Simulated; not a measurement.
ZnS:
```cif
data_S2Zn2
_chemical_formula_sum 'Zn2 S2'
_space_group_name_H-M_alt 'P63mc'
_space_group_IT_number 186
_space_group_name_Hall 'P 6c -2c'
_cell_length_a 3.84516
_cell_length_b 3.84516
_cell_length_c 6.30554
_cell_angle_alpha 90.000
_cell_angle_beta 90.000
_cell_angle_gamma 120.000
loop_
_atom_site_label
_atom_site_type_symbol
_atom_site_symmetry_multiplicity
_atom_site_Wyckoff_symbol
_atom_site_fract_x
_atom_site_fract_y
_atom_site_fract_z
_atom_site_occupancy
Zn1 Zn 2 b 0.33333 0.66667 0.49986 1
S1 S 2 b 0.33333 0.66667 0.12534 1
```

Relaxed at zero pressure with PBE in a plane-wave PAW code.

The volume is lowered by 6 % and shape and atoms relax at that volume. What pressure results, and how do the axes share the change?

4.9 GPa; a -2.1 %, b -2.1 %, c -1.9 %; the energy rises by 18 meV/atom.

The gap sampled on the k-mesh is 2.08 eV before. And after?

2.35 eV.

Give the new structure.


Space group P6₃mc (No. 186); a = 3.7640 Å, b = 3.7640 Å, c = 6.1857 Å, α = 90.00°, β = 90.00°, γ = 120.00°

```json
[
 {"atom": "Zn", "site": "2b", "symmetry": "3m.", "x": "0.3333", "y": "0.6667", "z": "0.4995"},
 {"atom": "S", "site": "2b", "symmetry": "3m.", "x": "0.3333", "y": "0.6667", "z": "0.1257"}
]
```

The phase is kept; no other phase was compared at this pressure.

Space group P6_3mc (wurtzite). The cell was relaxed with PBE under the symmetry of its start; phonons on a q-mesh show no instability.

Potentials: the later of the program's two PAW sets.
